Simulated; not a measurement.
A starting guess for WN:

```xyz
2
Lattice="2.8900 0.0000 0.0000 -1.4450 2.5028 0.0000 0.0000 0.0000 2.8300" Properties=species:S:1:pos:R:3 pbc="T T T"
N      0.0000     0.0000     0.0000
W      0.0000     1.6685     1.4150
```

Q: What pressure does DFT-PBEsol with PAW potentials find here?

A: -5.6 GPa.

Q: Cell and atoms are relaxed under the start's symmetry. What changes?

A: The volume shrinks by 1.7 % and the energy changes by -12 meV/atom; space group P-6m2. Structure at the end of this first relaxation, on a coarse k-mesh:
```xyz
2
Lattice="2.8348 0.0000 0.0000 -1.4174 2.4550 0.0000 0.0000 0.0000 2.8898" Properties=species:S:1:pos:R:3 pbc="T T T"
N      0.0000     0.0000     0.0000
W      0.0000     1.6367     1.4449
```

The workflow started from an entry of the Crystallography Open Database (COD), which files this formula under 2 space groups. Whether it is the stable phase at ambient conditions was not checked. Symmetry was held in the PBEsol relaxation; its stability against distortions is not shown here. No spin polarisation was allowed. Spin–orbit coupling is left out wherever it is not named.

Potentials: the later of the program's two PAW sets.
